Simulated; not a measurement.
HgTe:
```
HgTe
1.0
    4.74021     0.00000     0.00000
   -2.37010     4.10514     0.00000
    0.00000     0.00000    10.40288
Hg Te
3 3
Direct
  0.68470   0.68470   0.00000
  0.31530   0.00000   0.66667
  0.00000   0.31530   0.33333
  0.51165   0.51165   0.50000
  0.48835   0.00000   0.16667
  0.00000   0.48835   0.83333
```

Relaxed with PBE.

### Question
Map the electron localisation function on the plane through (0.315, 0.000, 0.667) spanned by u = [1, 0, 0] and v = [0, 0, 1] in lattice vectors, from plane-wave PAW PBE.

### Answer
x is the fraction of u, y of v (the angle between them is 90°; rows are the nearest grid lines); atoms in the plane: Hg at (0.00, 0.00), Te at (0.17, 0.50).
```
|9876543210000001234456789|
|6665543210000000123455666|
|5554332110000000123344555|
|3332211111111000001223333|
|1111000000000000000011111|
|0000000000000000000000000|
|0000000001111111110000000|
|0000011112233333221100000|
|3455555433333333321000123|
|8876666776543322210013688|
|7765555667653321100125887|
|6410000245665310000268876|
|6410000245665310000268876|
|7765555667653321100125887|
|8876666776543322210013688|
|3455555433333333321000123|
|0000011112233333221100000|
|0000000001111111110000000|
|0000000000000000000000000|
|1111000000000000000011111|
|3332211111111000001223333|
|5554332110000000123344555|
|6665543210000000123455666|
|9876543210000001234456789|
```
Scale: ten equal steps from 0.004 (start of '0') to 0.792 (end of '9'), in the order '0123456789'; x runs from 0.000 to 1.00, y from 0.000 (bottom) to 1.00 (top).

The density is the valence pseudo-density with augmentation charge, so density and ELF within about 1 Å of a nucleus are not all-electron values.

Space group P3_221. The workflow started from a Materials Project entry (that database holds measured and hypothetical structures alike); the Crystallography Open Database copy checked does not list it. It is not the phase usual at ambient conditions (space group No. 216). Symmetry was held in the PBE relaxation; of distortions, only those at the zone centre were tested. Spin–orbit coupling is left out wherever it is not named.

Potentials: the later of the program's two PAW sets.
